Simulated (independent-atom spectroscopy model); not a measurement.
## Eu₂B₄Rh₅: X-ray fluorescence

Material: Eu₂B₄Rh₅, density 9.356 g/cm³ (from a cell in the Crystallography Open Database). Calculated with the Sherman equation for a thick sample under monochromatic light: primary fluorescence only, ideal detector. Only a fixed set of main lines is modelled (Kα, Kβ; from Sc Lℓ, Lη, Lα, Lβ1-4,6,15, Lγ1-3; from Gd Mα and Mβ, which are rough), and Siegbahn partners within 80 eV are merged at their weighted mean. Lines under 1 keV or 0.3 % are left out.

Input settings:

```yaml
task: "xrf"
elements: ["Eu", "B", "Rh"]
counts: [2, 4, 5]
density: 9.356   # g/cm^3
photon_energy: 40.0   # keV
incidence_angle: 30   # deg
take_off_angle: 60   # deg
```

Conditions: 40 keV photons, incidence 30°, take-off 60° from the surface.

```
energy (keV)  assignment  relative intensity  depth (μm)
       2.696    Rh Lα1,2                0.34        0.99
       5.843    Eu Lα1,2                0.35         2.5
      20.074      Rh Kα2                52.3          21
      20.216      Rh Kα1               100.0          21
      22.715    Rh Kβ1,3                31.3          25
      23.172      Rh Kβ2                 5.3          25
```

The depth is the 1/e sampling depth of each line in this geometry.

No peak is listed for B: its lines are not excited, lie outside the range or fall under the cut.
